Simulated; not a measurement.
According to DFT-PBEsol with PAW potentials, ZrGeS in the tetragonal phase (P4/nmm; Zr on 2c, Ge on 2a, S on 2c) relaxes to a = 3.602 Å, c = 7.983 Å. Its formation energy from the elements is -1.27 eV/atom, with no fitted shifts.

Electronic character: metallic (no gap).

The bulk modulus is 1320 kbar. The relaxed-ion elastic constants in GPa are C11 = 238, C12 = 87.6, C13 = 72.2, C33 = 248, C44 = 74.9, C66 = 117. The elastic constants imply a Debye temperature near 469 K.

The first step of the workflow began from a Materials Project structure, measured or hypothetical; the Crystallography Open Database files this formula in space group No. 129, but the cells were not matched. Its standing as an ambient phase is unchecked. Symmetry was held in the PBEsol relaxation; its stability against distortions is not shown here. No spin polarisation was allowed. As this level gives no gap, shear constants depend on the k-mesh and smearing (Fermi–Dirac, 0.1 eV here). The references are the lowest solids computed at this level, not always the standard phases. Spin–orbit coupling is left out wherever it is not named.

Potentials: the later of the program's two PAW sets.
